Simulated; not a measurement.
Yb3SnO:
```
CELL_PARAMETERS angstrom
      4.75895     0.00000     0.00000
      0.00000     4.75895     0.00000
      0.00000     0.00000     4.75895
ATOMIC_POSITIONS crystal
  Sn 0.00000 0.00000 0.00000
  O  0.50000 0.50000 0.50000
  Yb 0.00000 0.50000 0.50000
  Yb 0.50000 0.00000 0.50000
  Yb 0.50000 0.50000 0.00000
```

Relaxed with r²SCAN.

### Question
Tabulate the valence density and the electron localisation function along the shortest Yb–Yb contact (3.37 Å), plane-wave PAW r²SCAN.

### Answer


```
distance from Yb (Å)  density (e/Å³)   ELF
--------------------  --------------  ----
0.34                           22.67  0.77
0.50                           10.98  0.81
0.67                            4.25  0.75
0.84                            1.49  0.59
1.01                            0.56  0.34
1.18                            0.24  0.12
1.35                            0.13  0.05
1.51                            0.09  0.04
1.68                            0.08  0.05
1.85                            0.09  0.04
2.02                            0.13  0.05
2.19                            0.24  0.12
2.36                            0.56  0.34
2.52                            1.49  0.59
2.69                            4.25  0.75
2.86                           10.98  0.81
3.03                           22.67  0.77
```

The density is the valence pseudo-density with augmentation charge, so density and ELF within about 1 Å of a nucleus are not all-electron values.

Space group Pm-3m (anti-perovskite). The workflow started from an entry of the Crystallography Open Database (COD). Whether it is the stable phase at ambient conditions was not checked. Symmetry was held in the r²SCAN relaxation; whether a distortion lowers the energy is not shown. The workflow began spin-polarised and lost its moments. The 4f shell is in the valence. No Hubbard U is applied. Spin–orbit coupling is left out wherever it is not named.

Potentials: the later of the program's two PAW sets.
